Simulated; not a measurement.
TiS2 (CdI2 type)

```yaml
crystal:
  lattice:
    - [3.41038, 0.00000, 0.00000]
    - [-1.70519, 2.95348, 0.00000]
    - [0.00000, 0.00000, 5.74177]
  atoms:
    - { symbol: Ti, position: [0.00000, 0.00000, 0.00000] }
    - { symbol: S, position: [0.33333, 0.66667, 0.24494] }
    - { symbol: S, position: [0.66667, 0.33333, 0.75506] }
```

The slice is a (0001) plane (indices of the conventional cell) through the point (0.667, 0.333, 0.755) (fractional), spanned by u = [110] and v = [1 -1 0] in vectors of this cell: u (3.41 Å) and v (5.91 Å, at 90° to u). It covers one period; positions are fractions (u, v).

Level of theory: r2SCAN+rVV10 (plane waves to 500 eV, PAW, scalar-relativistic). k mesh 16×16×8. Near the nuclei the fields are pseudised (PAW); where an atom keeps semicore shells as valence, they peak there. The PAW data are the program's earlier set. TiS2 is run without spin polarisation. TiS2 was relaxed with its symmetry unable to fall.

Question: Predict the map of the valence electron density on the slice.

Answer: 
```
v \ u  0.00  0.14  0.29  0.43  0.57  0.71  0.86
-----  ----  ----  ----  ----  ----  ----  ----
0.88    0.0  -0.1  -0.5  -0.9  -0.9  -0.5  -0.1
0.75   -1.0  -1.0  -0.9  -0.8  -0.8  -0.9  -1.0
0.62   -1.2  -0.9  -0.4   0.0   0.0  -0.4  -0.9
0.50   -0.9  -0.6   0.0  -0.3  -0.3   0.0  -0.6
0.38   -1.0  -0.7  -0.3   0.0   0.0  -0.3  -0.7
0.25   -0.8  -0.9  -1.0  -1.0  -1.0  -1.0  -0.9
0.12    0.0  -0.1  -0.6  -1.1  -1.1  -0.6  -0.1
0.00   -1.1   0.0  -0.2  -0.8  -0.8  -0.2   0.0
```

Values: log₁₀ of the valence density in e/Å³. The scale is logarithmic, as a density can span decades between atoms and voids.
